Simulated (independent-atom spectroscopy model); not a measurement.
X-ray reflectivity of WO₃ / GaN

Simulated: specular X-ray reflectivity by Parratt recursion with Névot-Croce roughness and Henke factors; no beam divergence or background; θ is the grazing angle of incidence, not 2θ. Photon energy 8047.8 eV; layers from the top.

```
layer  density (g/cm³)  thickness (nm)  roughness of its top (nm)
  WO₃             7.04            51.5                       0.11
  GaN             6.15       substrate                       0.37
```

(θ (°), log₁₀ R): (0.070, -0.01), (0.090, -0.01), (0.110, -0.02), (0.130, -0.02), (0.150, -0.03), (0.170, -0.03), (0.190, -0.04), (0.210, -0.04), (0.230, -0.05), (0.250, -0.06), (0.270, -0.07), (0.290, -0.08), (0.310, -0.11), (0.330, -0.17), (0.350, -0.38), (0.370, -0.65), (0.390, -0.91), (0.410, -1.03), (0.430, -1.22), (0.450, -1.32), (0.470, -1.41), (0.490, -1.57), (0.510, -1.63), (0.530, -1.70), (0.550, -1.84), (0.570, -1.90), (0.590, -1.93), (0.610, -2.04), (0.630, -2.14), (0.650, -2.15), (0.670, -2.20), (0.690, -2.31), (0.710, -2.37), (0.730, -2.37), (0.750, -2.44), (0.770, -2.54), (0.790, -2.57), (0.810, -2.57), (0.830, -2.64), (0.850, -2.74), (0.870, -2.75), (0.890, -2.75), (0.910, -2.82), (0.930, -2.91), (0.950, -2.92), (0.970, -2.91), (0.990, -2.98), (1.010, -3.06), (1.030, -3.07), (1.050, -3.06), (1.070, -3.12), (1.090, -3.20), (1.110, -3.21), (1.130, -3.20), (1.150, -3.25), (1.170, -3.33), (1.190, -3.35), (1.210, -3.33), (1.230, -3.37), (1.250, -3.45)

The reflectivity stays below one half from 0.35° on. Away from its ends the grid shows no minima deeper than 0.02 in log₁₀ R, and log₁₀ R is -3.5 at 1.25°.
